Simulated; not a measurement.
hypothetical B (bcc, W type)

```
B
1.0
   -1.14853     1.14853     1.14853
    1.14853    -1.14853     1.14853
    1.14853     1.14853    -1.14853
B
1
Direct
  0.00000   0.00000   0.00000
```

The slice is a {211} plane (indices of the conventional cell) through the point (0.000, 0.000, 0.000) (fractional), spanned by u = [111] and v = [1 0 -1] in vectors of this cell: u (1.99 Å) and v (3.25 Å, at 90° to u). It covers one period; positions are fractions (u, v).

Method: PBEsol (plane waves to 420 eV, PAW, scalar-relativistic). k mesh 28×28×28. Inside the PAW spheres the values are not all-electron values, and peaks at nuclei hang on which shells count as valence. B was placed on the bcc prototype; in this space group it isn't among the measured cells at hand, so it is a hypothetical phase, unless it forms under other conditions; the measured ambient cells at hand have space group No. 166. B was relaxed with its symmetry unable to fall.

Q: The ELF has a maximum in the middle third of the B–B line. Where, and how high?

A: 0.65, 0.8 Å from B.

Q: What is the valence density on the shortest B–B line in this plane (1.99 Å), at its midpoint?

A: 0.52 e/Å³.

Q: What is the ELF at the midpoint of the shortest B–B line in this plane (1.99 Å)?

A: 0.64.

Q: Sketch the valence electron density on this plane as a map.

A: 
| v \ u | 0.00 | 0.10 | 0.20 | 0.30 | 0.40 | 0.50 | 0.60 | 0.70 | 0.80 | 0.90 |
|---|---|---|---|---|---|---|---|---|---|---|
| 0.88 | -0.2 | -0.2 | -0.2 | -0.3 | -0.3 | -0.3 | -0.3 | -0.3 | -0.2 | -0.2 |
| 0.75 | -0.3 | -0.3 | -0.3 | -0.4 | -0.4 | -0.4 | -0.4 | -0.4 | -0.3 | -0.3 |
| 0.62 | -0.4 | -0.4 | -0.4 | -0.4 | -0.4 | -0.3 | -0.4 | -0.4 | -0.4 | -0.4 |
| 0.50 | -0.4 | -0.4 | -0.4 | -0.3 | -0.3 | -0.3 | -0.3 | -0.3 | -0.4 | -0.4 |
| 0.38 | -0.4 | -0.4 | -0.4 | -0.4 | -0.4 | -0.3 | -0.4 | -0.4 | -0.4 | -0.4 |
| 0.25 | -0.3 | -0.3 | -0.3 | -0.4 | -0.4 | -0.4 | -0.4 | -0.4 | -0.3 | -0.3 |
| 0.12 | -0.2 | -0.2 | -0.2 | -0.3 | -0.3 | -0.3 | -0.3 | -0.3 | -0.2 | -0.2 |
| 0.00 | -0.6 | -0.4 | -0.2 | -0.2 | -0.3 | -0.3 | -0.3 | -0.2 | -0.2 | -0.4 |

Values: log₁₀ of the valence density in e/Å³. The scale is logarithmic, as a density can span decades between atoms and voids.
